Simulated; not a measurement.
Question: Monolayer Ti2FHN (Janus MXene-type, P3m1 in the vacuum cell, 5 atoms) is relaxed with r²SCAN+D4 in a plane-wave PAW code. What in-plane lattice and thickness result?

Answer: a = 3.005 Å; 4.42 Å between the outermost nuclei.

Electronic character: metallic. Work function: 4.22 from the upper, 3.97 eV from the lower vacuum level. Step of the vacuum level across the layer: 0.25 eV. Bader charges: H -0.69, Ti +1.61 to +1.78, N -1.91, F -0.79 e.

The layer was typed in or built on a layer type; whether it exists free-standing was not checked. The cell was relaxed with r²SCAN+D4 under the symmetry of its start; whether a distortion lowers the energy is not shown. The workflow began spin-polarised and lost its moments. The compound may be a true metal, but semilocal functionals without U, or a wrong spin order, can also close a gap.

Potentials: the later of the program's two PAW sets.
